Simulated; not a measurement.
Simulated. Plane-wave DFT: natural occupations of the f shells on orthogonalised atomic orbitals at the end of the run, rising, by spin; atoms or cell relaxed as the task says.

```
cell
1.0
     5.1288   -2.9323    0.0000
     5.1288    2.9323    0.0000
    -2.0588    0.0000    8.0432
Eu In Pt
4 2 4
Direct
  0.2050 0.4993 0.3518
  0.5007 0.7950 0.1482
  0.7950 0.5007 0.6482
  0.4993 0.2050 0.8518
  0.8502 0.1498 0.2500
  0.1498 0.8502 0.7500
  0.9999 0.2744 0.0018
  0.7256 0.0001 0.4982
  0.0001 0.7256 0.9982
  0.2744 0.9999 0.5018
```

Starting moments (μB): Eu number 1 7, Eu number 2 7, Eu number 3 7, Eu number 4 7; others 0.

- cell charge: 0 e
- spin: collinear
- scf start: atoms
- lower state search: off
- functional: PBE
- wave cutoff: 420 eV
- k mesh: 4, 4, 2
- k shift: 0, 0, 0 mesh steps
- gaussian smearing: 0.1 eV
- task: single point

Results:

```json
{"shell atom": "1", "shell element": "Eu", "shell spin": "up", "shell occupation 1 (e)": "0.95", "shell occupation 2 (e)": "0.96", "shell occupation 3 (e)": "0.96", "shell occupation 4 (e)": "0.97", "shell occupation 5 (e)": "0.97", "shell occupation 6 (e)": "0.98", "shell occupation 7 (e)": "0.98"}
{"shell atom": "1", "shell element": "Eu", "shell spin": "down", "shell occupation 1 (e)": "0", "shell occupation 2 (e)": "0", "shell occupation 3 (e)": "0", "shell occupation 4 (e)": "0", "shell occupation 5 (e)": "0.01", "shell occupation 6 (e)": "0.01", "shell occupation 7 (e)": "0.01"}
{"shell atom": "2", "shell element": "Eu", "shell spin": "up", "shell occupation 1 (e)": "0.95", "shell occupation 2 (e)": "0.96", "shell occupation 3 (e)": "0.96", "shell occupation 4 (e)": "0.97", "shell occupation 5 (e)": "0.97", "shell occupation 6 (e)": "0.98", "shell occupation 7 (e)": "0.98"}
{"shell atom": "2", "shell element": "Eu", "shell spin": "down", "shell occupation 1 (e)": "0", "shell occupation 2 (e)": "0", "shell occupation 3 (e)": "0", "shell occupation 4 (e)": "0", "shell occupation 5 (e)": "0.01", "shell occupation 6 (e)": "0.01", "shell occupation 7 (e)": "0.01"}
{"shell atom": "3", "shell element": "Eu", "shell spin": "up", "shell occupation 1 (e)": "0.95", "shell occupation 2 (e)": "0.96", "shell occupation 3 (e)": "0.96", "shell occupation 4 (e)": "0.97", "shell occupation 5 (e)": "0.97", "shell occupation 6 (e)": "0.98", "shell occupation 7 (e)": "0.98"}
{"shell atom": "3", "shell element": "Eu", "shell spin": "down", "shell occupation 1 (e)": "0", "shell occupation 2 (e)": "0", "shell occupation 3 (e)": "0", "shell occupation 4 (e)": "0", "shell occupation 5 (e)": "0.01", "shell occupation 6 (e)": "0.01", "shell occupation 7 (e)": "0.01"}
{"shell atom": "4", "shell element": "Eu", "shell spin": "up", "shell occupation 1 (e)": "0.95", "shell occupation 2 (e)": "0.96", "shell occupation 3 (e)": "0.96", "shell occupation 4 (e)": "0.97", "shell occupation 5 (e)": "0.97", "shell occupation 6 (e)": "0.98", "shell occupation 7 (e)": "0.98"}
{"shell atom": "4", "shell element": "Eu", "shell spin": "down", "shell occupation 1 (e)": "0", "shell occupation 2 (e)": "0", "shell occupation 3 (e)": "0", "shell occupation 4 (e)": "0", "shell occupation 5 (e)": "0.01", "shell occupation 6 (e)": "0.01", "shell occupation 7 (e)": "0.01"}
```

Caveats: 4f shell without a U, which puts 4f levels too near the Fermi level; coarse k mesh; occupations loosely converged; open f or d shells may hold a state above the lowest.

Run time: the PBE single point behind this (10 atoms in its input) took 15 s of wall time on 8 threads of Arm Neoverse V1, with a peak memory of 1.7 GiB. Launch command: `dft run input.yaml --threads 8 --pin off --max-ram 14336MiB --backend cpu --events-out ev --progress --plain --runs-dir out`. The host was shared, so the time is rough. The program was a development build.
